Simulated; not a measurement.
K₂Rh₂O₅:
```
CELL_PARAMETERS angstrom
      3.85136     0.00000     0.00000
      0.00000     3.85136     0.00000
      0.00000     0.00000     8.45178
ATOMIC_POSITIONS crystal
  K  0.00000 0.00000 0.00000
  K  0.00000 0.00000 0.50000
  Rh 0.50000 0.50000 0.73689
  Rh 0.50000 0.50000 0.26311
  O  0.00000 0.50000 0.76812
  O  0.00000 0.50000 0.23188
  O  0.50000 0.00000 0.76812
  O  0.50000 0.00000 0.23188
  O  0.50000 0.50000 0.50000
```
The run started spin-polarised and ended ferromagnetic.

Relaxed with r²SCAN. Special points in fractions of this cell's reciprocal vectors: Γ (0.000, 0.000, 0.000); X (0.000, 0.500, 0.000); M (0.500, 0.500, 0.000); Z (0.000, 0.000, 0.500); R (0.000, 0.500, 0.500); A (0.500, 0.500, 0.500).

List the band energies nearest the Fermi level at these points for the unnamed program at the r²SCAN level (PAW).

In eV from the Fermi level; about four levels below and three above (degenerate sets whole), none deeper than 8.9 eV; points with the same levels are listed once.

| k | below | above |
|---|---|---|
| Γ ↑ | -0.79 -0.79 -0.13 -0.08 | 1.47 3.60 6.82 |
| X ↑ | -0.71 -0.64 -0.57 -0.55 | 1.01 1.70 2.41 |
| M ↑ | -0.44 -0.43 -0.43 -0.26 | 1.26 5.20 5.21 |
| Z ↑ | -0.79 -0.79 -0.12 -0.10 | 1.30 3.78 6.27 |
| R ↑ | -0.85 -0.63 -0.57 -0.46 | 0.93 1.82 1.99 |
| A ↑ | -0.44 -0.44 -0.41 -0.30 | 0.30 5.20 5.21 |
| Γ ↓ | -1.58 -1.58 -1.05 -1.05 -0.32 | 0.31 0.31 0.58 |
| X ↓ | -2.30 -1.95 -1.18 -0.35 | 0.27 0.62 0.81 |
| M ↓ | -1.67 -1.67 -1.12 -0.54 -0.51 | 0.53 0.53 0.93 0.93 |
| Z ↓ | -1.67 -1.67 -1.03 -1.03 -0.20 | 0.32 0.32 0.60 |
| R ↓ | -2.45 -1.81 -1.18 -0.16 | 0.28 0.44 0.85 |
| A ↓ | -1.70 -1.70 -0.54 -0.52 -0.36 | 0.56 0.56 0.62 |

Space group P4/mmm. The first step of the workflow began from a Materials Project structure, measured or hypothetical; the Crystallography Open Database copy checked does not list it. Whether it is the stable phase at ambient conditions was not checked. The cell was relaxed with r²SCAN under the symmetry of its start; whether a distortion lowers the energy is not shown. Magnetic state: ferromagnetic, chosen from 5 collinear starts compared on coarse meshes (ties went to the first, and starts can fall back to one state), not a proven ground state. Other orbital occupations within this spin state were not tried. No Hubbard U is applied. Scalar-relativistic: spin–orbit coupling is off unless named, which matters more the heavier the elements.

Potentials: the later of the program's two PAW sets.
